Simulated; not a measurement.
Bi₂Pd: stiffness from a series of strains

```
CELL_PARAMETERS angstrom
-1.68100 1.68100 6.49150
1.68100 -1.68100 6.49150
1.68100 1.68100 -6.49150
ATOMIC_POSITIONS crystal
Bi 0.36300 0.36300 0.00000
Bi 0.63700 0.63700 0.00000
Pd 0.00000 0.00000 0.00000
```

Atoms are numbered in the order listed.

The conventional cell has a = 3.362 Å, b = 3.362 Å, c = 12.983 Å, α = 90.00°, β = 90.00°, γ = 90.00°. Around Bi (atom 1) lie 4 Pd at 2.97 Å and 4 Bi at 3.36 Å. Pd (atom 3) has 8 Bi at 2.97 Å and 4 Pd at 3.36 Å as nearest neighbours.

The cell is COD entry 9012857, as deposited and not checked against the literature; nothing was relaxed.

Spin polarisation is left out, and whether a magnetic state lies lower isn't shown here.

Spin–orbit coupling is left out, though it moves levels of the heavy atoms by tenths of an eV or more.

Theory: DFT, PBEsol, all-electron LAPW, scalar-relativistic.

Numerical set-up: a Γ-centred 15×15×15 k mesh, Fermi–Dirac smearing of 0.08 eV, basis error target 1 meV/atom, no spin polarisation.

The strain is applied along the Cartesian axes of the cell as listed (the other components stay zero). Fractional coordinates are held (clamped ions).

σ is the change of stress from the unstrained cell, whose pressure is -1.23 GPa (positive in compression); in σ tension is positive, so slopes are stress–strain coefficients at that pressure. In a metal the k mesh adds noise.

Only quantities that a quadratic follows smoothly over the whole series are listed; rougher ones are left out.

```tsv
εzz	σzz (GPa)	σxx (GPa)
-0.0200	-2.17	-1.47
0.0000	0.00	0.00
0.0100	0.99	0.67
0.0200	1.91	1.30
```

**Question.** Fit the series and read off the stiffness at zero strain.

**Answer.** Least-squares fits y = p0 + p1 x + p2 x² to the rows give σzz (GPa): p1 = 102, p2 = -330; σxx (GPa): p1 = 69.2, p2 = -210. So C33 = 102 GPa and C13 = 69 GPa, for these axes.

**Question.** One run, at εzz = -0.0100, is withheld. Predict its row.

**Answer.** The fits give -1.05, -0.71; the run gave -1.05, -0.71.

Run times: 5 timed runs behind this (inputs of 3 atoms) needed 68 s to 2.2 min of wall time each (median 72 s), on one thread of AMD EPYC 9R45 (Zen 5) or Intel Xeon 6975P-C (Granite Rapids). Launch command: `dft run input.yaml --threads 1 --pin off --max-ram 4096MiB --backend cpu --events-out ev --progress --plain --runs-dir out`. The hosts were shared, and the program was a development build.
